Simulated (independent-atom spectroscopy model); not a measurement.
## RbCaI₃: ion backscattering

Material: RbCaI₃, density 3.939 g/cm³ (from a DFT-relaxed cell). Calculated for a thin film: kinematic factor at the mean atomic weight, Rutherford cross section in the laboratory frame with L'Ecuyer screening, area = atoms × cross section. Energy loss, isotope splitting and nuclear resonances are left out, resolution is ideal, and atoms about as light as the ion give no peak.

Input settings:

```yaml
task: "rbs"
elements: ["Rb", "Ca", "I"]
counts: [1, 1, 3]
density: 3.939   # g/cm^3
ion: "Li"
ion_energy: 3.0   # MeV
scattering_angle: 120   # deg
```

Conditions: 3 MeV ⁷Li ions, scattering angle 120°.

```
energy (keV)  assignment  relative intensity  kinematic factor  cross section (b/sr)
        1763          Ca                 4.6            0.5878                 0.887
        2344          Rb                16.2            0.7812                  3.11
        2541           I               100.0            0.8470                  6.38
```

Task: How do the shares of the listed intensity compare with the atomic fractions?

Result: I: 82.7 % of the intensity, 60.0 % of the atoms; Rb: 13.4 % of the intensity, 20.0 % of the atoms; Ca: 3.8 % of the intensity, 20.0 % of the atoms. The Rutherford cross section grows roughly as Z².
